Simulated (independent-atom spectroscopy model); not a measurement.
**X-ray reflectivity of CaF₂ / LiF / MoS₂ / PbS / Si**

Simulated: specular X-ray reflectivity by Parratt recursion with Névot-Croce roughness and Henke factors; no beam divergence or background; θ is the grazing angle of incidence, not 2θ. Photon energy 10000 eV; layers from the top.

```tsv
layer	density (g/cm³)	thickness (nm)	roughness of its top (nm)
CaF₂	2.9	30.9	0.19
LiF	2.35	4.68	0.67
MoS₂	4.59	4.91	0.97
PbS	6.61	3.79	0.83
Si	2.33	substrate	0.92
```

```
θ (°)  log₁₀ R
 0.07    -0.01
 0.09    -0.01
 0.11    -0.01
 0.13    -0.02
 0.15    -0.03
 0.17    -0.04
 0.19    -0.07
 0.21    -1.74
 0.23    -0.35
 0.25    -1.29
 0.27    -0.66
 0.29    -0.72
 0.31    -1.47
 0.33    -1.23
 0.35    -1.10
 0.37    -1.58
 0.39    -2.75
 0.41    -1.88
 0.43    -1.98
 0.45    -2.84
 0.47    -2.57
 0.49    -2.43
 0.51    -3.31
 0.53    -2.88
 0.55    -2.32
 0.57    -2.43
 0.59    -3.36
 0.61    -3.10
 0.63    -2.55
 0.65    -2.65
 0.67    -3.48
 0.69    -3.69
 0.71    -2.98
 0.73    -3.05
 0.75    -3.75
 0.77    -3.89
 0.79    -3.35
 0.81    -3.41
 0.83    -3.87
 0.85    -3.94
 0.87    -3.70
 0.89    -3.76
 0.91    -3.88
 0.93    -3.84
 0.95    -3.95
 0.97    -4.27
 0.99    -4.05
 1.01    -3.80
 1.03    -3.90
 1.05    -4.41
 1.07    -4.48
 1.09    -4.03
 1.11    -3.99
 1.13    -4.27
 1.15    -4.54
 1.17    -4.37
 1.19    -4.32
 1.21    -4.42
 1.23    -4.41
 1.25    -4.38
```

The reflectivity stays below one half from 0.21° on. Away from its ends the grid shows 15 minima deeper than 0.02 in log₁₀ R, and log₁₀ R is -4.4 at 1.25°.
